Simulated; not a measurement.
# Calculated ¹⁷O NMR of the central transition for Cd5B3O9F

Cell: a refined structure from the COD whose atoms were relaxed with PBE, the cell held.

```cif
data_Cd5B3O9F
_symmetry_space_group_name_H-M 'Cm'
_symmetry_Int_Tables_number 8
_cell_length_a 8.0570
_cell_length_b 15.9660
_cell_length_c 3.4470
_cell_angle_alpha 90.000
_cell_angle_beta 100.060
_cell_angle_gamma 90.000
loop_
_atom_site_label
_atom_site_type_symbol
_atom_site_symmetry_multiplicity
_atom_site_Wyckoff_symbol
_atom_site_fract_x
_atom_site_fract_y
_atom_site_fract_z
Cd1 Cd 2 a 0.7537 0.0000 0.2101
Cd2 Cd 4 b 0.1463 0.8813 0.9254
Cd4 Cd 4 b 0.5248 0.8234 0.5826
B6 B 4 b 0.3436 0.6969 0.1661
B8 B 2 a 0.4029 0.0000 0.5339
O9 O 4 b 0.3318 0.7725 0.9696
O11 O 4 b 0.3167 0.9246 0.4878
O13 O 4 b 0.7046 0.1445 0.1497
O15 O 2 a 0.5755 0.0000 0.6286
O16 O 4 b 0.5002 0.6741 0.3728
F F 2 a 0.9596 0.0000 0.8153
```

One atom of each set is listed; the run and its k-mesh use a cell of 18 atoms with edges of 8.94, 8.94, 3.45 Å.

All values are calculated (DFT, PBE, plane waves and PAW, scalar-relativistic, 420 eV cutoff, Γ-centred 3×3×6 k-points, Fermi–Dirac smearing 0.02 eV), not measured.

¹⁷O has I = 5/2 and Q = -25.58 mb (Pyykkö 2018); at 9.4 T its Larmor frequency is ν₀ = 54.3 MHz. Only the quadrupole interaction is simulated: positions count from each site's isotropic chemical shift, and J coupling is left out, as are shift anisotropy and dipolar coupling, which fast spinning averages.

Q: What does the ¹⁷O spectrum (fast magic-angle spinning) show for each site?

A: 

```csv
site,first shell,C_Q (MHz),η,P_Q (MHz),δ_QIS (ppm),breadth (kHz)
O9,"1 B at 1.38 Å, 3 Cd at 2.28–2.53 Å; also 1 Cd at 3.01 Å",3.05,0.93,3.46,-24.4,2.93
O11,"1 B at 1.38 Å, 3 Cd at 2.28–2.32 Å",2.86,0.69,3.07,-19.2,2.40
O13,"1 B at 1.39 Å, 3 Cd at 2.28–2.34 Å",2.27,0.96,2.60,-13.7,1.64
O15,"1 B at 1.37 Å, 2 Cd at 2.21–2.25 Å; also 2 Cd at 2.85 Å",5.20,0.46,5.38,-59.0,7.43
O16,"1 B at 1.38 Å, 3 Cd at 2.24–2.49 Å",4.49,0.37,4.59,-42.9,5.38
```

δ_QIS = −(ν_Q²/30ν₀²)[I(I+1) − 3/4](1 + η²/3) × 10⁶ ppm with ν_Q = 3|C_Q|/[2I(2I−1)]; it falls as 1/B₀² in ppm, and the breadth as 1/B₀ in kHz.

At O15 V_zz stands upright on the plane through its three neighbours (within 1°).

Without spin–orbit coupling (the program notes it for Cd) the gradients can shift by some per cent, and by up to a factor of two, as the program warns.

Cost: the run behind this (18 atoms in its input) took 3.5 min (wall time) on 2 threads of Intel Xeon at 2.5 GHz (Skylake/Cascade Lake), with a peak memory of 0.87 GiB. The command was `dft run input.yaml --threads 2 --pin off --max-ram 5120MiB --backend cpu --events-out ev --progress --plain --runs-dir out`. The host was shared, and the program was a development build.
